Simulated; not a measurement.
Input file for the program:

Input:
```yaml
crystal:
  lattice:
    - [5.4633316908, 3.6143789425, 0.0]
    - [-5.4633316908, 3.6143789425, 0.0]
    - [-1.4640586738, 0.0, 9.6764684037]
  atoms:
    - { symbol: Cu, position: [0.3711511353, 0.5742013324, 0.7964306294] }
    - { symbol: Cu, position: [0.6288488647, 0.4257986676, 0.2035693706] }
    - { symbol: Cu, position: [0.5742013324, 0.3711511353, 0.7035693706] }
    - { symbol: Cu, position: [0.4257986676, 0.6288488647, 0.2964306294] }
    - { symbol: Cu, position: [0.1975380463, 0.811113057, 0.3902044992] }
    - { symbol: Cu, position: [0.8024619537, 0.188886943, 0.6097955008] }
    - { symbol: Cu, position: [0.811113057, 0.1975380463, 0.1097955008] }
    - { symbol: Cu, position: [0.188886943, 0.8024619537, 0.8902044992] }
    - { symbol: Cu, position: [0.0, 0.0, 0.0] }
    - { symbol: Cu, position: [0.0, 0.0, 0.5] }
    - { symbol: Cu, position: [0.1605349885, 0.1605349885, 0.75] }
    - { symbol: Cu, position: [0.8394650115, 0.8394650115, 0.25] }
    - { symbol: Sn, position: [0.7705210942, 0.5542707094, 0.4711375048] }
    - { symbol: Sn, position: [0.2294789058, 0.4457292906, 0.5288624952] }
    - { symbol: Sn, position: [0.5542707094, 0.7705210942, 0.0288624952] }
    - { symbol: Sn, position: [0.4457292906, 0.2294789058, 0.9711375048] }
    - { symbol: Sn, position: [0.3682390681, 0.9412410336, 0.6421997563] }
    - { symbol: Sn, position: [0.6317609319, 0.0587589664, 0.3578002437] }
    - { symbol: Sn, position: [0.9412410336, 0.3682390681, 0.8578002437] }
    - { symbol: Sn, position: [0.0587589664, 0.6317609319, 0.1421997563] }
    - { symbol: Sn, position: [0.7993473616, 0.7993473616, 0.75] }
    - { symbol: Sn, position: [0.2006526384, 0.2006526384, 0.25] }
kpoints:
  mp_grid: { grid: [7, 7, 5] }
  band_path:
    path:
      - [[0.0, 0.0, 0.0], [0.3619236871, 0.3619236871, 0.0]]  # Γ-C
      - [[-0.3619236871, 0.6380763129, 0.0], [-0.5, 0.5, 0.0], [0.0, 0.0, 0.0], [-0.5, 0.5, 0.5], [-0.343229589, 0.656770411, 0.5]]  # C_2-Y_2-Γ-M_2-D
      - [[0.343229589, 0.343229589, 0.5], [0.0, 0.0, 0.5], [0.0, 0.0, 0.0]]  # D_2-A-Γ
      - [[0.0, 0.5, 0.5], [0.0, 0.0, 0.0], [0.0, 0.5, 0.0]]  # L_2-Γ-V_2
    npoints: 7
basis: { xc_grid: 2 }
hamiltonian:
  xc: pbesol
  pseudopotentials: { kind: paw }
scf:
  n_extra_bands: 40
  convergence: { dr2_threshold: 0.0000000001 }
  occupations: { method: gaussian, width: 0.1 }
checkpoint: { write: metal.run }
output:
  forces: true
  stress: true
  eigenvalues: true
  cutoff_correction: 700 eV
  dos:
    e_range: [-15.0, 12.0]
    de: 0.05
    nscf_kmesh: { grid: [11, 11, 7] }
    projected: { site_lists: { cell: [Cu, Sn] } }
```

Output (shortened):

```
Pseudopotential: Cu, paw, valence charge 19
Pseudopotential: Sn, paw, valence charge 14
Functional definition: PBEsol
Crystal: 22 atoms, lattice volume = 382.154 Å³
Basis set: ecut = 420 eV, 7471 PW (Γ), exchange–correlation on 90×90×144 points (8 copies of the dense FFT grid, shifted against one another)
Bands: 224, of which v1, the nominal top of the filled ones, is band 184 counted from 1 (183 counted from 0)
Symmetry: 4 space group operations
Space group: C2/c (ITA 15), of the structure as read, at distance tolerance 7.3e-5 Å
k-points: 72 of 245
SCF iter   1: F=—  HF=-138564.117356 eV  |F-HF|=—  |Δ(HF+E_count)|=         —  Δρ=1.16e-2  dr2=3.03e-1  ethr=1.77e-3  ⟨swp⟩=5.1  Hψ=57881  notcnv=0  defer=1128
preconditioner: auto → LDOS
SCF iter   2: F=—  HF=-138564.399196 eV  |F-HF|=—  |Δ(HF+E_count)|=   2.82e-1  Δρ=2.55e-2  dr2=1.39e0  ethr=8.23e-5  ⟨swp⟩=2.0  Hψ=32387  notcnv=0  defer=2317
preconditioner: auto → Kerker (q_TF=auto, 2.711 Å⁻¹)
SCF iter   3: F=—  HF=-138564.048857 eV  |F-HF|=—  |Δ(HF+E_count)|=   3.50e-1  Δρ=1.46e-3  dr2=6.65e-3  ethr=8.23e-5  ⟨swp⟩=2.0  Hψ=27622  notcnv=0  defer=2317
SCF iter   4: F=—  HF=-138564.047812 eV  |F-HF|=—  |Δ(HF+E_count)|=   1.04e-3  Δρ=4.00e-4  dr2=1.15e-3  ethr=1.81e-6  ⟨swp⟩=2.6  Hψ=26862  notcnv=0  defer=2281
SCF iter   5: F=—  HF=-138564.047627 eV  |F-HF|=—  |Δ(HF+E_count)|=   1.85e-4  Δρ=2.43e-4  dr2=4.70e-4  ethr=3.11e-7  ⟨swp⟩=2.0  Hψ=18841  notcnv=0  defer=2281
SCF iter   6: F=—  HF=-138564.047521 eV  |F-HF|=—  |Δ(HF+E_count)|=   1.06e-4  Δρ=6.79e-5  dr2=2.38e-5  ethr=1.28e-7  ⟨swp⟩=2.0  Hψ=20022  notcnv=0  defer=2281
SCF iter   7: F=—  HF=-138564.047553 eV  |F-HF|=—  |Δ(HF+E_count)|=   3.17e-5  Δρ=3.84e-5  dr2=6.09e-6  ethr=6.47e-9  ⟨swp⟩=2.0  Hψ=19854  notcnv=0  defer=2281
SCF iter   8: F=—  HF=-138564.047553 eV  |F-HF|=—  |Δ(HF+E_count)|=   6.07e-8  Δρ=3.74e-5  dr2=3.18e-6  ethr=1.65e-9  ⟨swp⟩=2.0  Hψ=27080  notcnv=0  defer=2281
SCF iter  14: F=-138564.047552 eV  HF=-138564.047552 eV  |F-HF|=8.73e-11  |Δ(HF+E_count)|=  5.82e-11  Δρ=1.34e-7  dr2=5.98e-11  ethr=1.00e-12  ⟨swp⟩=3.0  Hψ=48509  notcnv=0
SCF 1 converged in 14 iterations: F = -138564.047552 eV  dr2 = 5.98e-11
NSCF: frozen V_eff on 67 k-points
NSCF: frozen V_eff on 234 k-points
SCF converged after 14 iterations
Free energy (F): -138564.047552 eV
Harris-Foulkes:  -138564.047552 eV  (|F-HF|=8.73e-11)
Internal energy: -138564.014814 eV  (E = F + TS)
E sigma→0 (E₀):  -138564.031183 eV
Entropy (-TS):   -0.032738 eV (-1.488 meV/atom)
Estimated correction to a cutoff of 700 eV: -0.048915 eV
Fermi energy:    14.208509 eV
--- Per-component energies (eV) ---
  E_band       = -5394.908288
  E_kinetic    = 5489.666002
  E_local      = -67490.160680  (includes V_loc(G=0)·N_el)
  E_nonlocal   = 4409.754675
  E_hartree    = 31771.835122
  E_xc         = -4864.800103
  E_vxc        = -2360.885037  (∫ρ·V_xc dr)
  E_paw        = -60194.181408  (= ΣΔE_a)
  E_vpaw       = -8986.956799  (= ΣTr[D̂ρ^β])
  E_aug_tail   = 0.002961  (compensation charges beyond the density's cutoff)
  E_ewald      = -47691.454207
  E_core_change = 5.322824  (= ΣΔE_core)
  E_smearing   = -0.032738  (= −TS)
  E_closure    =  0.000000  (closes the sum)
  Σ components = -138564.047552   (vs F -138564.047552, Δ=0.00e0)
  [band-id]    e_kinetic+e_local+e_nonlocal+2·e_hartree+e_vxc+e_vpaw+e_augmentation_tail = -5394.908633   (vs E_band -5394.908288, Δ=-3.45e-4)
--- Forces (eV/Å), atoms counted from 1 ---
  atom   1  Cu    -0.00023514     0.00007926    -0.00027177
  atom   2  Cu     0.00023514    -0.00007926     0.00027177
  atom   3  Cu     0.00023514     0.00007926     0.00027177
  atom   4  Cu    -0.00023514    -0.00007926    -0.00027177
  atom   5  Cu    -0.00059859     0.00011053     0.00006878
  atom   6  Cu     0.00059859    -0.00011053    -0.00006878
  atom   7  Cu     0.00059859     0.00011053    -0.00006878
  atom   8  Cu    -0.00059859    -0.00011053     0.00006878
  atom   9  Cu     0.00000000     0.00000000     0.00000000
  atom  10  Cu     0.00000000     0.00000000     0.00000000
  atom  11  Cu     0.00000000     0.00009289     0.00000000
  atom  12  Cu     0.00000000    -0.00009289     0.00000000
  atom  13  Sn     0.00019812     0.00003277     0.00018319
  atom  14  Sn    -0.00019812    -0.00003277    -0.00018319
  atom  15  Sn    -0.00019812     0.00003277    -0.00018319
  atom  16  Sn     0.00019812    -0.00003277     0.00018319
  atom  17  Sn    -0.00033782    -0.00022357     0.00038230
  atom  18  Sn     0.00033782     0.00022357    -0.00038230
  atom  19  Sn     0.00033782    -0.00022357    -0.00038230
  atom  20  Sn    -0.00033782     0.00022357     0.00038230
  atom  21  Sn     0.00000000     0.00064743     0.00000000
  atom  22  Sn     0.00000000    -0.00064743     0.00000000
  max |Σ_I F_I| component: 2.17e-19 eV/Å
--- Stress (GPa, compression-positive) ---
        0.000317       0.000000      -0.000819
        0.000000      -0.000151       0.000000
       -0.000819       0.000000      -0.000901
  P = ⅓ Tr σ = -0.0002 GPa (-0.002 kbar)
--- Band table (eV; the first three rows and the last of 72) ---
  k-point 0: bands = ["-98.9019", "-98.9019", "-98.7764", "-98.7764", "-98.7764", "-98.7763", "-98.7384", "-98.7384", "-98.7356", "-98.7355", "-98.5706", "-98.5706", "-56.4425", "-56.4423", "-56.4318", "-56.4318", "-56.4182", "-56.4176", "-56.3155", …
  k-point 1: bands = ["-98.9019", "-98.9019", "-98.7764", "-98.7764", "-98.7763", "-98.7763", "-98.7384", "-98.7384", "-98.7356", "-98.7355", "-98.5706", "-98.5706", "-56.4424", "-56.4424", "-56.4318", "-56.4318", "-56.4181", "-56.4177", "-56.3155", …
  k-point 2: bands = ["-98.9019", "-98.9019", "-98.7764", "-98.7764", "-98.7763", "-98.7763", "-98.7384", "-98.7384", "-98.7356", "-98.7355", "-98.5706", "-98.5706", "-56.4424", "-56.4424", "-56.4318", "-56.4318", "-56.4180", "-56.4178", "-56.3155", …
  k-point 71: bands = ["-98.9019", "-98.9019", "-98.7764", "-98.7764", "-98.7763", "-98.7763", "-98.7384", "-98.7384", "-98.7356", "-98.7356", "-98.5706", "-98.5706", "-56.4425", "-56.4424", "-56.4319", "-56.4318", "-56.4181", "-56.4177", "-56.3155", …
```

Cost: roughly 50 core-minutes on shared cores.

The workflow started from a Materials Project entry (that database holds measured and hypothetical structures alike); the Crystallography Open Database files this formula in space group No. 15, but the cells were not matched. Its standing as an ambient phase is unchecked. The cell was relaxed with PBEsol under the symmetry of its start; its stability against distortions is not shown here. No spin polarisation was allowed. Scalar-relativistic: spin–orbit coupling is off unless named, which matters more the heavier the elements.

Potentials: the later of the program's two PAW sets.

The program is a plane-wave DFT code.
